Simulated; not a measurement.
Input file for the program:

Input:
```yaml
crystal:
  lattice:
    - [3.2562855281, 0.0, 0.0]
    - [-1.628142764, 2.8200259893, 0.0]
    - [0.0, 0.0, 13.0470235881]
  atoms:
    - { symbol: Sn, position: [0.3333333333, 0.6666666667, 0.75] }
    - { symbol: Sn, position: [0.6666666667, 0.3333333333, 0.25] }
    - { symbol: Mo, position: [0.3333333333, 0.6666666667, 0.0761475746] }
    - { symbol: Mo, position: [0.6666666667, 0.3333333333, 0.5761475746] }
    - { symbol: Mo, position: [0.6666666667, 0.3333333333, 0.9238524254] }
    - { symbol: Mo, position: [0.3333333333, 0.6666666667, 0.4238524254] }
    - { symbol: N, position: [0.0, 0.0, 0.0] }
    - { symbol: N, position: [0.0, 0.0, 0.5] }
kpoints:
  mp_grid: { grid: [14, 14, 4] }
basis: { xc_grid: 2 }
hamiltonian:
  xc: pbe
  pseudopotentials: { paw: { folder: ./paw }, kind: paw }
scf:
  occupations: { method: gaussian, width: 0.05 }
relax:
  f_tol: 0.01
  max_steps: 60
  cell: { stress_tol: 0.015 }
output: { eigenvalues: true }
```

Output (shortened):

```
Pseudopotential: Sn, paw, valence charge 14
Pseudopotential: Mo, paw, valence charge 14
Pseudopotential: N, paw, valence charge 5
Functional definition: PBE
Crystal: 8 atoms, lattice volume = 119.808 Å³
Basis set: ecut = 420 eV, 2419 PW (Γ), exchange–correlation on 48×48×180 points (8 copies of the dense FFT grid, shifted against one another)
Bands: 57, of which v1, the nominal top of the filled ones, is band 47 counted from 1 (46 counted from 0)
Symmetry: 24 space group operations
Space group: P63/mmc (ITA 194), of the structure as read, at distance tolerance 4.9e-5 Å
k-points: 72 of 784
SCF 1 converged in 9 iterations: F = -32640.965652 eV  dr2 = 2.10e-8
relax step   1: F+E_penalty+E_count = -32640.96565159 eV  Δ(F+E_penalty+E_count) = +0.000e0 eV  max|allowed force component| = 2.873e-2 eV/Å  Δτ_max = 0.0000 Å  P = -0.001 GPa  Ω = 119.808 Å³  (9 SCF iters, dr2 threshold 1.00e-7 eV, accepted)
Crystal: 8 atoms, lattice volume = 119.983 Å³
SCF 2 converged in 6 iterations: F = -32640.965500 eV  dr2 = 7.96e-10
relax step   2: F+E_penalty+E_count = -32640.96550017 eV  Δ(F+E_penalty+E_count) = +1.514e-4 eV  max|allowed force component| = 1.912e-2 eV/Å  Δτ_max = 0.0025 Å  P = -0.134 GPa  Ω = 119.983 Å³  energy of the carried Pulay correction = -1.167e-4 eV  (6 SCF …
Crystal: 8 atoms, lattice volume = 119.849 Å³
SCF 3 converged in 8 iterations: F = -32640.965705 eV  dr2 = 1.54e-12
relax step   3: F+E_penalty+E_count = -32640.96570513 eV  Δ(F+E_penalty+E_count) = -5.355e-5 eV  max|allowed force component| = 2.132e-3 eV/Å  Δτ_max = 0.0013 Å  P = +0.020 GPa  Ω = 119.849 Å³  energy of the carried Pulay correction = -2.700e-5 eV  (8 SCF iters, accepted)
Crystal: 8 atoms, lattice volume = 119.860 Å³
SCF 4 converged in 8 iterations: F = -32640.965698 eV  dr2 = 3.94e-15
relax step   4: F+E_penalty+E_count = -32640.96569811 eV  Δ(F+E_penalty+E_count) = +7.022e-6 eV  max|allowed force component| = 1.511e-4 eV/Å  Δτ_max = 0.0000 Å  P = -0.004 GPa  Ω = 119.860 Å³  energy of the carried Pulay correction = -3.476e-5 eV  (8 SCF …
Crystal: 8 atoms, lattice volume = 119.860 Å³
SCF 5 converged in 8 iterations: F = -32640.965736 eV  dr2 = 1.85e-15
relax step   5: F+E_penalty+E_count = -32640.96573633 eV  Δ(F+E_penalty+E_count) = -3.821e-5 eV  max|allowed force component| = 1.538e-4 eV/Å  Δτ_max = 0.0000 Å  P = -0.003 GPa  Ω = 119.860 Å³  stress off target by 4.62e-3 GPa  SCF on the basis re-selected at …
SCF converged after 8 iterations
Stability not checked: this state was not tested for a lower state beside it, because too few of the mixer's solves of this state at the end of the SCF gave a …
Free energy (F): -32640.965736 eV
Harris-Foulkes:  -32640.965736 eV  (|F-HF|=3.64e-12)
Internal energy: -32640.957922 eV  (E = F + TS)
E sigma→0 (E₀):  -32640.961829 eV
Entropy (-TS):   -0.007815 eV (-0.977 meV/atom)
Fermi energy:    17.819093 eV
--- Per-component energies (eV) ---
  E_band       = -330.779854
  E_kinetic    = 2287.525437
  E_local      = -5762.107829  (includes V_loc(G=0)·N_el)
  E_nonlocal   = 960.159730
  E_hartree    = 2351.795586
  E_xc         = -1074.854148
  E_vxc        = -1189.813508  (∫ρ·V_xc dr)
  E_paw        = -21845.491822  (= ΣΔE_a)
  E_vpaw       = -1330.137501  (= ΣTr[D̂ρ^β])
  E_aug_tail   = 0.002645  (compensation charges beyond the density's cutoff)
  E_ewald      = -9557.987522
  E_smearing   = -0.007815  (= −TS)
  E_closure    = 0.000000  (closes the sum)
  Σ components = -32640.965736   (vs F -32640.965736, Δ=0.00e0)
--- Forces (eV/Å), atoms counted from 1 ---
  atom   1  Sn     0.00000000     0.00000000     0.00000000
  atom   2  Sn     0.00000000     0.00000000     0.00000000
  atom   3  Mo     0.00000000     0.00000000    -0.00015376
  atom   4  Mo     0.00000000     0.00000000    -0.00015376
  atom   5  Mo     0.00000000     0.00000000     0.00015376
  atom   6  Mo     0.00000000     0.00000000     0.00015376
  atom   7  N      0.00000000     0.00000000     0.00000000
  atom   8  N      0.00000000     0.00000000     0.00000000
  max |Σ_I F_I| component: 2.78e-17 eV/Å
--- Stress (GPa, compression-positive) ---
       -0.002378       0.000000       0.000000
        0.000000      -0.002378       0.000000
        0.000000       0.000000      -0.004622
  P = ⅓ Tr σ = -0.0031 GPa (-0.031 kbar)
--- Band table (eV; the first three rows and the last of 72) ---
  k-point 0: bands = ["-43.7191", "-43.7190", "-43.5410", "-43.5409", "-18.1355", "-18.1316", "-17.7678", "-17.7678", "-17.7678", "-17.7678", "-17.5691", "-17.5691", "-17.5690", "-17.5690", "-17.3801", "-17.3755", "-3.8592", "-3.8592", "-3.8591", "-3.8591", …
  k-point 1: bands = ["-43.7191", "-43.7191", "-43.5410", "-43.5409", "-18.1349", "-18.1322", "-17.7678", "-17.7678", "-17.7678", "-17.7678", "-17.5691", "-17.5691", "-17.5690", "-17.5690", "-17.3794", "-17.3762", "-3.8592", "-3.8592", "-3.8591", "-3.8591", …
  k-point 2: bands = ["-43.7191", "-43.7191", "-43.5410", "-43.5410", "-18.1336", "-18.1336", "-17.7678", "-17.7678", "-17.7678", "-17.7678", "-17.5690", "-17.5690", "-17.5690", "-17.5690", "-17.3778", "-17.3778", "-3.8592", "-3.8592", "-3.8592", "-3.8592", …
  k-point 71: bands = ["-43.6041", "-43.6041", "-43.5896", "-43.5896", "-18.1679", "-18.1679", "-18.0980", "-18.0980", "-18.0819", "-18.0819", "-17.6740", "-17.6740", "-17.4833", "-17.4833", "-17.4588", "-17.4588", "-3.7955", "-3.7955", "-3.7466", "-3.7466", …
--- Relaxed structure (4 steps of the walk, 3 accepted, 1 SCFs on fresh bases) ---
  F+E_penalty+E_count = -32640.96573633 eV   max|allowed force component| = 1.538e-4 eV/Å   (the final SCF, on the basis selected at the relaxed cell)
  cell:  # Å, volume = 119.8602 Å³
    - [3.2563571468497843, -2.886821472549687e-11, 0.0]
    - [-1.6281785733998917, 2.820088012981361, 0.0]
    - [0.0, 0.0, 13.052096819505007]
  atoms:
    - { symbol: Sn, position: [0.3333333333333333, 0.6666666666666667, 0.7499999999999998] }
    - { symbol: Sn, position: [0.6666666666666667, 0.3333333333333333, 0.24999999999999994] }
    - { symbol: Mo, position: [0.3333333333333333, 0.6666666666666667, 0.07604760022618105] }
    - { symbol: Mo, position: [0.6666666666666667, 0.3333333333333333, 0.576047600226181] }
    - { symbol: Mo, position: [0.6666666666666667, 0.3333333333333333, 0.9239523997738189] }
    - { symbol: Mo, position: [0.3333333333333333, 0.6666666666666667, 0.4239523997738188] }
    - { symbol: N, position: [0.0, 0.0, 0.0] }
    - { symbol: N, position: [0.0, 0.0, 0.4999999999999999] }
```

Cost: roughly 4 core-minutes on shared cores.

Space group P6_3/mmc. The start of the workflow was typed in or built on a structure type; neither database checked (COD, Materials Project) lists it. Its standing as an ambient phase is unchecked. The cell was relaxed with PBE under the symmetry of its start; its stability against distortions is not shown here. No spin polarisation was allowed. Spin–orbit coupling is left out wherever it is not named.

Potentials: the earlier of the program's two PAW sets.

The program is a plane-wave DFT code.
